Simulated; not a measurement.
NbC (rock salt)

```xyz
2
Lattice="0.0000 2.2409 2.2409 2.2409 0.0000 2.2409 2.2409 2.2409 0.0000" Properties=species:S:1:pos:R:3 pbc="T T T"
C      0.0000     0.0000     0.0000
Nb     2.2409     2.2409     2.2409
```

The atoms are displaced by Q × the pattern below (from a DFPT mode at Γ, largest move 1; Q in Å), at fixed cell. It is one choice among 3 degenerate patterns.

```tsv
atom	x	y	z
C1	0.000	0.000	1.000
Nb2	0.000	0.000	-0.129
```

Method: r2SCAN (plane waves to 500 eV, PAW, scalar-relativistic). k mesh 18×18×18 (Γ-centred), Fermi-Dirac smearing 0.05 eV. With partly filled bands, energies and forces of such displacements shift with the k mesh and the smearing. NbC is run without spin polarisation. NbC was relaxed with its symmetry unable to fall.

| Q (Å) | −dE/dQ from forces (eV/Å) |
|---|---|
| -0.180 | 2.554 |
| -0.150 | 2.039 |
| -0.120 | 1.588 |
| -0.090 | 1.171 |
| -0.060 | 0.781 |
| -0.030 | 0.387 |
| 0.000 | 0.000 |
| 0.030 | -0.387 |
| 0.060 | -0.781 |
| 0.090 | -1.171 |
| 0.120 | -1.588 |
| 0.150 | -2.039 |
| 0.180 | -2.554 |

Q: What harmonic wavenumber does the curvature at Q = 0 give?

A: 508 cm⁻¹. E″ = 12.86 eV/Å², M = Σ mᵢ|uᵢ|² = 13.6 u, ν̃ = 521.5·√(|E″|/M).

(A displaced cell: forces are minus the slopes of the energy, force constants its curvatures, and phonons follow from these.)
